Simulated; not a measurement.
## How far is this In2SbSe3 from the hull?

The calculation used DFT PBE, scalar-relativistic, plane waves, PAW. All cells share a 420 eV cutoff and Γ-centred k meshes spaced at most about 0.3 Å⁻¹ (about 0.25 or finer for metals, 2π included). No spin polarisation.

Energies over the elements count from the elements' standard structures at the same level, with no fitted energy shifts.

All energies are static (0 K, no zero-point motion). No dispersion correction is applied, so the spacing and binding between layers, chains or molecules are poorly described (In2SbSe3 P-4m2). Spin–orbit coupling, which can matter for Sb, is left out. In In2SbSe3 P-4m2 an odd number of electrons in the primitive cell allows no gap without spin; a larger cell or a magnetic state could open one. The reference form of Se is held partly by dispersion forces, which this level lacks.

The competitors are the elements and 12 reference phases of this chemical system (from databases or known types, among them In2Sb, In2Se3, In3Sb, In3Se, In5Sb3, In6Se7, InSb, InSb3), relaxed at the same level; some compounds that the Crystallography Open Database lists (In9Se14) aren't among them, so the margin is a lower bound.

The candidate was reached from: Hf2CuSb3 type (P-4m2).

```cif
data_structure
_symmetry_space_group_name_H-M 'P 1'
_symmetry_Int_Tables_number 1
_cell_length_a 4.0235
_cell_length_b 4.0235
_cell_length_c 9.8426
_cell_angle_alpha 90.000
_cell_angle_beta 90.000
_cell_angle_gamma 90.000
_cell_volume 159.34
loop_
_atom_site_label
_atom_site_type_symbol
_atom_site_fract_x
_atom_site_fract_y
_atom_site_fract_z
_atom_site_occupancy
In1 In 0.00000 0.50000 0.67168 1
In2 In 0.50000 0.00000 0.32832 1
Sb1 Sb 0.00000 0.00000 0.00000 1
Se1 Se 0.50000 0.50000 0.00000 1
Se2 Se 0.00000 0.50000 0.37029 1
Se3 Se 0.50000 0.00000 0.62971 1
```

Task: Into what would it decompose?

Result: Its formation energy is -0.187 eV/atom. The lowest competing mixture at this composition is this:

| phase | space group | source | share of atoms | ΔE_f (eV/atom) |
| --- | --- | --- | --- | --- |
| Sb | - | element | 0.1667 | -0.0015 |
| In2Se3 | P6_1 (No. 169) | Materials Project | 0.8333 | -0.531 |

The lowest database cell of Sb (-0.0015) lies slightly below the reference, hence the non-zero entry.

The mixture lies at -0.443 eV/atom, and the candidate lies at least 0.26 eV/atom above it. The candidate matches no cell in the subsets of the Crystallography Open Database and the Materials Project at hand. A phase this far over the hull is unlikely to be made. Shaken at random and relaxed again it fell by 158 meV/atom, so it probably isn't a firm minimum.
